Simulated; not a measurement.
Input:

Input:
```yaml
crystal:
  lattice:
    - [4.99174, 0.0, 0.0]
    - [0.0, 3.30408, 0.0]
    - [0.0, 0.0, 5.09545]
  atoms:
    - { symbol: Ta, position: [0.25, 0.0, 0.812] }
    - { symbol: Ta, position: [0.75, 0.0, 0.188] }
    - { symbol: Te, position: [0.25, 0.5, 0.313] }
    - { symbol: Te, position: [0.75, 0.5, 0.687] }
kpoints:
  mp_grid: { grid: [5, 7, 5] }
hamiltonian:
  xc: r2scan
  pseudopotentials: { paw: { folder: ./paw }, kind: paw }
scf:
  occupations: { method: gaussian, width: 0.05 }
relax:
  f_tol: 0.02
  max_steps: 150
  cell: {}
output: { eigenvalues: true }
```

Output (shortened):

```
Pseudopotential: Ta, paw, valence charge 13
Pseudopotential: Te, paw, valence charge 16
Functional definition: r2SCAN
Crystal: 4 atoms, lattice volume = 84.040 Å³
Basis set: ecut = 500 eV, 2109 PW (Γ), exchange–correlation on 160×100×160 points (64 copies of the dense FFT grid, shifted against one another)
Bands: 35, of which v1, the nominal top of the filled ones, is band 29 counted from 1 (28 counted from 0)
Symmetry: 8 space group operations
Space group: Pmma (ITA 51), of the structure as read, at distance tolerance 4.4e-5 Å
k-points: 36 of 175
SCF 1 converged in 9 iterations: F = -33878.543881 eV  dr2 = 9.03e-9
relax step   1: F+E_penalty+E_count = -33878.54388102 eV  Δ(F+E_penalty+E_count) = +0.000e0 eV  max|allowed force component| = 2.022e0 eV/Å  Δτ_max = 0.0000 Å  P = -4.471 GPa  Ω = 84.040 Å³  (9 SCF iters, dr2 threshold 1.00e-7 eV, accepted)
Crystal: 4 atoms, lattice volume = 81.024 Å³
Basis set: ecut = 500 eV, 2031 PW (Γ), exchange–correlation on 160×100×160 points (64 copies of the dense FFT grid, shifted against one another)
SCF 2 converged in 8 iterations: F = -33879.194730 eV  dr2 = 1.74e-7
relax step   2: F+E_penalty+E_count = -33879.19473003 eV  Δ(F+E_penalty+E_count) = -6.508e-1 eV  max|allowed force component| = 6.000e-1 eV/Å  Δτ_max = 0.1994 Å  P = +0.051 GPa  Ω = 81.024 Å³  energy of the carried Pulay correction = +5.659e-4 eV  (8 SCF …
Crystal: 4 atoms, lattice volume = 81.915 Å³
Basis set: ecut = 500 eV, 2083 PW (Γ), exchange–correlation on 160×100×160 points (64 copies of the dense FFT grid, shifted against one another)
SCF 3 converged in 8 iterations: F = -33879.261618 eV  dr2 = 3.59e-7
relax step   3: F+E_penalty+E_count = -33879.26161814 eV  Δ(F+E_penalty+E_count) = -6.689e-2 eV  max|allowed force component| = 2.915e-1 eV/Å  Δτ_max = 0.1073 Å  P = -1.142 GPa  Ω = 81.915 Å³  energy of the carried Pulay correction = +3.966e-4 eV  (8 SCF …
Crystal: 4 atoms, lattice volume = 80.770 Å³
Basis set: ecut = 500 eV, 2047 PW (Γ), exchange–correlation on 160×100×160 points (64 copies of the dense FFT grid, shifted against one another)
SCF 4 converged in 7 iterations: F = -33879.281065 eV  dr2 = 3.99e-8
relax step   4: F+E_penalty+E_count = -33879.28106487 eV  Δ(F+E_penalty+E_count) = -1.945e-2 eV  max|allowed force component| = 9.783e-3 eV/Å  Δτ_max = 0.0373 Å  P = +0.577 GPa  Ω = 80.770 Å³  energy of the carried Pulay correction = +6.145e-4 eV  (7 SCF …
Crystal: 4 atoms, lattice volume = 81.131 Å³
Basis set: ecut = 500 eV, 2071 PW (Γ), exchange–correlation on 160×100×160 points (64 copies of the dense FFT grid, shifted against one another)
SCF 5 converged in 6 iterations: F = -33879.282971 eV  dr2 = 5.96e-8
relax step   5: F+E_penalty+E_count = -33879.28297135 eV  Δ(F+E_penalty+E_count) = -1.906e-3 eV  max|allowed force component| = 4.578e-2 eV/Å  Δτ_max = 0.0047 Å  P = +0.016 GPa  Ω = 81.131 Å³  energy of the carried Pulay correction = +5.454e-4 eV  (6 SCF …
Crystal: 4 atoms, lattice volume = 81.397 Å³
Basis set: ecut = 500 eV, 2067 PW (Γ), exchange–correlation on 160×100×160 points (64 copies of the dense FFT grid, shifted against one another)
the search or the solves at the SCF's close seem to have found levels that the self-consistency loop had missed (the run counts 1) …
SCF 6 converged in 6 iterations: F = -33879.283466 eV  dr2 = 1.87e-7
relax step   6: F+E_penalty+E_count = -33879.28346645 eV  Δ(F+E_penalty+E_count) = -4.951e-4 eV  max|allowed force component| = 1.117e-2 eV/Å  Δτ_max = 0.0120 Å  P = -0.088 GPa  Ω = 81.397 Å³  energy of the carried Pulay correction = +4.948e-4 eV  (6 SCF …
Crystal: 4 atoms, lattice volume = 81.278 Å³
SCF 7 converged in 6 iterations: F = -33879.283853 eV  dr2 = 4.46e-8
relax step   7: F+E_penalty+E_count = -33879.28385262 eV  Δ(F+E_penalty+E_count) = -3.862e-4 eV  max|allowed force component| = 1.501e-2 eV/Å  Δτ_max = 0.0030 Å  P = +0.080 GPa  Ω = 81.278 Å³  energy of the carried Pulay correction = +5.175e-4 eV  (6 SCF …
Crystal: 4 atoms, lattice volume = 81.368 Å³
SCF 8 converged in 7 iterations: F = -33879.283910 eV  dr2 = 3.40e-9
relax step   8: F+E_penalty+E_count = -33879.28391009 eV  Δ(F+E_penalty+E_count) = -5.747e-5 eV  max|allowed force component| = 2.791e-3 eV/Å  Δτ_max = 0.0037 Å  P = +0.008 GPa  Ω = 81.368 Å³  energy of the carried Pulay correction = +5.003e-4 eV  (7 SCF …
Crystal: 4 atoms, lattice volume = 81.368 Å³
Basis set: ecut = 500 eV, 2083 PW (Γ), exchange–correlation on 144×100×160 points (64 copies of the dense FFT grid, shifted against one another)
SCF 9 converged in 6 iterations: F = -33879.283635 eV  dr2 = 5.62e-12
relax step   9: F+E_penalty+E_count = -33879.28363509 eV  Δ(F+E_penalty+E_count) = +2.750e-4 eV  max|allowed force component| = 2.838e-3 eV/Å  Δτ_max = 0.0000 Å  P = +0.006 GPa  Ω = 81.368 Å³  stress off target by 2.34e-2 GPa  SCF on the basis re-selected at …
SCF converged after 6 iterations
Free energy (F): -33879.283635 eV
Harris-Foulkes:  -33879.283635 eV  (|F-HF|=1.46e-11)
Internal energy: -33879.277907 eV  (E = F + TS)
E sigma→0 (E₀):  -33879.280771 eV
Entropy (-TS):   -0.005728 eV (-1.432 meV/atom)
Fermi energy:    17.681936 eV
--- Per-component energies (eV) ---
  E_band       = -591.933603
  E_kinetic    = 1139.224066
  E_local      = -3522.212691  (includes V_loc(G=0)·N_el)
  E_nonlocal   = 111.639750
  E_hartree    = 1705.357448
  E_xc         = -838.641437
  E_vxc        = -738.992583  (∫ρ·V_xc dr)
  E_paw        = -26060.587758  (= ΣΔE_a)
  E_vpaw       = -1031.197747  (= ΣTr[D̂ρ^β])
  E_aug_tail   = 0.000150  (compensation charges beyond the density's cutoff)
  E_vtau       = 38.890637  (kinetic-family band-sum trace: ∫τ·v_τ [+ j·A + Jᵃ·Aᵃ] dr)
  E_ewald      = -6413.114105
  E_core_change = -0.943328  (= ΣΔE_core)
  E_smearing   = -0.005728  (= −TS)
  E_closure    = 0.000000  (closes the sum)
  Σ components = -33879.283635   (vs F -33879.283635, Δ=0.00e0)
--- Forces (eV/Å), atoms counted from 1 ---
  atom   1  Ta     0.00000000     0.00000000    -0.00098570
  atom   2  Ta     0.00000000     0.00000000     0.00098570
  atom   3  Te     0.00000000     0.00000000    -0.00283775
  atom   4  Te     0.00000000     0.00000000     0.00283775
  max |Σ_I F_I| component: 0.00e0 eV/Å
--- Stress (GPa, compression-positive) ---
       -0.014013       0.000000       0.000000
        0.000000       0.023370       0.000000
        0.000000       0.000000       0.007982
  P = ⅓ Tr σ = 0.0058 GPa (0.058 kbar)
--- Band table (eV; the first three rows and the last of 36) ---
  k-point 0: bands = ["-52.7834", "-52.7616", "-21.2013", "-21.1935", "-21.1879", "-21.1874", "-21.1853", "-21.1853", "-21.1799", "-21.1754", "-21.1732", "-21.1467", "-18.7362", "-18.7355", "-18.5900", "-18.5669", "-18.5454", "-18.4913", "2.1430", "4.8178", …
  k-point 1: bands = ["-52.7831", "-52.7619", "-21.1998", "-21.1894", "-21.1884", "-21.1867", "-21.1866", "-21.1853", "-21.1806", "-21.1772", "-21.1751", "-21.1513", "-18.7311", "-18.7270", "-18.5872", "-18.5749", "-18.5454", "-18.4961", "2.3846", "4.5857", …
  k-point 2: bands = ["-52.7826", "-52.7623", "-21.1963", "-21.1905", "-21.1882", "-21.1850", "-21.1844", "-21.1823", "-21.1809", "-21.1786", "-21.1785", "-21.1626", "-18.7224", "-18.7109", "-18.5901", "-18.5826", "-18.5455", "-18.5044", "3.0442", "3.9046", …
  k-point 35: bands = ["-52.7705", "-52.7643", "-21.1988", "-21.1962", "-21.1909", "-21.1885", "-21.1830", "-21.1809", "-21.1775", "-21.1752", "-21.1539", "-21.1514", "-18.7416", "-18.7325", "-18.7282", "-18.7092", "-18.5028", "-18.4831", "4.7364", "4.9527", …
--- Relaxed structure (8 steps of the walk, 8 accepted, 1 SCFs on fresh bases) ---
  F+E_penalty+E_count = -33879.28363509 eV   max|allowed force component| = 2.838e-3 eV/Å   (the final SCF, on the basis selected at the relaxed cell)
  cell:  # Å, volume = 81.3679 Å³
    - [4.752581232817732, 0.0, 0.0]
    - [0.0, 3.4145803423899554, 0.0]
    - [0.0, 0.0, 5.014023132461657]
  atoms:
    - { symbol: Ta, position: [0.25, 0.0, 0.8027685559310862] }
    - { symbol: Ta, position: [0.75, 0.0, 0.1972314440689138] }
    - { symbol: Te, position: [0.25, 0.5, 0.26042136966581525] }
    - { symbol: Te, position: [0.75, 0.5, 0.7395786303341847] }
```

Cost: very roughly 110 core-seconds on shared cores.

The start of the workflow was typed in or built on a structure type; neither database checked (COD, Materials Project) lists it. Its standing as an ambient phase is unchecked. Symmetry was held in the r²SCAN relaxation; its stability against distortions is not shown here. The run is not spin-polarised. Its formation energy is positive at this level, so the cell may be metastable or incomplete. Spin–orbit coupling is left out wherever it is not named.

Potentials: the earlier of the program's two PAW sets. The files were generated under PBE; for other functionals the program regenerates the frozen cores, and for LDA and PBEsol the local potential too.

The program is a plane-wave DFT code.
